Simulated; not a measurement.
# What DFT gives for SrAs₄Rh₆

```
CELL_PARAMETERS angstrom
7.28178 0.01738 -0.00418
-3.62584 6.30464 0.00973
-0.00222 0.00467 3.85714
ATOMIC_POSITIONS crystal
Sr 0.98612 0.98268 0.00598
As 0.80511 0.15914 0.54287
As 0.38833 0.20210 0.55930
As 0.81246 0.60782 0.44510
Rh 0.51956 0.47993 0.03981
Rh 0.93121 0.45904 0.89996
Rh 0.51103 0.04509 0.93958
As 0.34659 0.64770 0.93956
Rh 0.19140 0.81263 0.45811
Rh 0.60501 0.78677 0.48387
Rh 0.20266 0.40057 0.45831
```

Method: PBE, no spin polarisation; PAW, plane waves to 420 eV, 3×3×5 (shifted by 0.5, 0, 0 steps) mesh, fermi-dirac occupations (width 0.1 eV), atoms fixed.

Contacts: Rh–As at 2.18 Å: least valence density 0.87 e/Å³ and ELF 0.51 there. Rh–Rh at 2.63 Å: least valence density 0.41 e/Å³ and ELF 0.28 there. Sr–As at 2.87 Å: least valence density 0.21 e/Å³ and ELF 0.15 there. These are pseudo-fields; inside the PAW spheres they differ from the all-electron ones.
Stress: The pressure is 9.1 GPa (compression positive), so with the atoms held at these fractions the cell would first expand; the forces are large, so a full relaxation may end otherwise. The principal stresses 4.8, 10.4, 12.1 GPa differ, so its shape would change too.
Forces: The largest is on Rh5: 5.57 eV/Å, components (4.42, -3.16, -1.23). It makes 156° with the line to a nearest neighbour, As8 at 2.18 Å, pointing away from it.
Electronic structure: It is a metal, with about 5.8 states/eV a cell as the mean within 0.25 eV of the Fermi level, mostly Rh d (64 %) and As p (24 %).
Formation energy: -0.39 eV an atom against the elements' usual phases (free molecules for gases, crystals otherwise, with no correction for O₂ or N₂), so it is bound against them; other compounds may still compete. Relaxing would lower it.

Origin: a strained cell with displaced atoms, so it need not be a known compound. Caveats: the k mesh is coarse if the cell is a metal; atoms or cell far from equilibrium.

Cost: the run behind this (11 atoms in its input) needed 73 s (wall time) on 2 threads (processor not recorded). The program was a development build.
